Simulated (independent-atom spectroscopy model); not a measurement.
# Bi₉Rh₂I₃: calculated X-ray and electron spectroscopy data

Density 8.379 g/cm³ (from a DFT-relaxed cell); formula mass 2470 g/mol; mass fractions Bi 76.2 %, Rh 8.3 %, I 15.4 %.

**X-ray optical constants.** Computed refractive index n = 1 − δ + iβ (Henke tables, independent atoms, no near-edge structure). The attenuation length counts photoabsorption alone, and no critical angle is given where β exceeds 0.3 δ.

```
hν (eV)          δ          β  attenuation length (μm)  critical angle (°)
   1690  3.688e-04  1.071e-04                    0.545                1.56
   2230  2.031e-04  4.340e-05                     1.02                1.15
   2370  1.728e-04  3.536e-05                     1.18                1.07
 5414.7  4.518e-05  9.961e-06                     1.83               0.545
 6403.8  3.296e-05  5.508e-06                     2.80               0.465
  16100  5.061e-06  5.594e-07                     11.0               0.182
22162.9  2.807e-06  2.038e-07                     21.8               0.136
```

The total electron density is 2.04 per Å³.

**Electron mean free paths.** Computed with TPP-2M (inelastic) and free-atom Dirac partial waves (elastic, transport); the effective attenuation length for overlayers is L = λ(1 − 0.738 ω) with albedo ω = λ/(λ + λ_tr). The TPP-2M gap parameter is set to 0, which shortens the paths if the solid is an insulator. Both formulas are extrapolated above 2 keV.

TPP-2M valence count per formula unit: 84; free-electron plasmon energy 15.4 eV.

| energy (eV) | inelastic λ (nm) | elastic (nm) | transport (nm) | albedo | attenuation length (nm) |
| --- | --- | --- | --- | --- | --- |
| 200 | 0.747 | 0.501 | 2.31 | 0.244 | 0.612 |
| 300 | 0.944 | 0.617 | 2.71 | 0.258 | 0.764 |
| 826 | 1.89 | 1.07 | 4.56 | 0.293 | 1.48 |
| 1000 | 2.18 | 1.18 | 5.29 | 0.292 | 1.71 |
| 1200 | 2.50 | 1.29 | 6.30 | 0.284 | 1.98 |
| 2370 | 4.26 | 1.80 | 13.1 | 0.246 | 3.48 |
| 3000 | 5.14 | 2.03 | 17.3 | 0.229 | 4.27 |
| 5000 | 7.81 | 2.67 | 33.4 | 0.189 | 6.72 |

**Electron-excited X-ray lines.** Line intensities are computed for a thin foil, without absorption or detector efficiency. Only a fixed set of main lines is modelled (Kα, Kβ; from Sc Lℓ, Lη, Lα, Lβ1-4,6,15, Lγ1-3; from Gd Mα and Mβ, which are rough), and Siegbahn partners within 80 eV are merged at their weighted mean. Lines under 0.5 % are left out.

Conditions: 200 keV beam, spectrum up to 20 keV.

| energy (keV) | assignment | relative intensity |
| --- | --- | --- |
| 2.377 | Rh Lℓ | 0.54 |
| 2.422 | Bi Mα1,2 | 100.0 |
| 2.525 | Bi Mβ | 51.0 |
| 2.696 | Rh Lα1,2 | 14.3 |
| 2.834 | Rh Lβ1 | 5.2 |
| 2.906 | Rh Lβ3,4 | 1.2 |
| 3.001 | Rh Lβ2,15 | 0.96 |
| 3.485 | I Lℓ | 0.70 |
| 3.936 | I Lα1,2 | 18.5 |
| 4.221 | I Lβ1 | 8.3 |
| 4.292 | I Lβ3,4 | 3.4 |
| 4.508 | I Lβ2,15 | 2.6 |
| 4.803 | I Lγ1 | 1.2 |
| 5.065 | I Lγ2,3 | 0.74 |
| 9.419 | Bi Lℓ | 3.2 |
| 10.731 | Bi Lα2 | 6.1 |
| 10.839 | Bi Lα1 | 53.7 |
| 11.712 | Bi Lη | 0.56 |
| 12.480 | Bi Lβ6 | 0.79 |
| 12.691 | Bi Lβ4 | 2.7 |
| 12.976 | Bi Lβ2,15 | 11.6 |
| 13.024 | Bi Lβ1 | 20.5 |
| 13.211 | Bi Lβ3 | 2.9 |
| 15.248 | Bi Lγ1 | 4.2 |
| 15.582 | Bi Lγ2 | 0.69 |
| 15.709 | Bi Lγ3 | 0.81 |

**Photoelectron survey.** Peak areas are calculated for a homogeneous solid (computed cross sections, dipole angular factors, TPP-2M paths, tabulated binding energies of the elements, no chemical shifts). The TPP-2M gap parameter is set to 0, which shortens the paths if the solid is an insulator. Listed are full shells bound by more than 14 eV, with kinetic energy above 150 eV and area above 1 % of the strongest (a doublet is listed only if both partners pass the cuts on binding and kinetic energy, and then whole if its stronger partner passes 1 %); Auger lines and the 2s levels of N, O and F are left out, and shallow levels are bands in real solids.

Conditions: photon energy 1486.7 eV, 54.7° between source and analyser.

```
binding energy (eV)  assignment  relative intensity
               23.8    Bi 5d5/2                13.8
               26.9    Bi 5d3/2                 9.7
               47.3    Rh 4p3/2                 2.0
               48.9     I 4d5/2                 6.2
               50.5    Rh 4p1/2                 1.0
               50.6     I 4d3/2                 4.3
               92.6    Bi 5p3/2                10.7
              119.0    Bi 5p1/2                 4.1
              123.0        I 4p                 8.2
              157.0    Bi 4f7/2               100.0
              159.3       Bi 5s                 4.1
              162.3    Bi 4f5/2                78.3
              186.0        I 4s                 2.3
              307.2    Rh 3d5/2                12.1
              311.9    Rh 3d3/2                 8.3
              440.1    Bi 4d5/2                81.8
              464.0    Bi 4d3/2                54.6
              496.5    Rh 3p3/2                 9.4
              521.3    Rh 3p1/2                 4.6
              619.3     I 3d5/2                34.2
              628.1       Rh 3s                 3.2
              630.8     I 3d3/2                23.4
              678.8    Bi 4p3/2                33.0
              805.2    Bi 4p1/2                 9.3
              875.0     I 3p3/2                14.7
              931.0     I 3p1/2                 6.5
              939.0       Bi 4s                 7.6
             1072.0        I 3s                 3.8
```
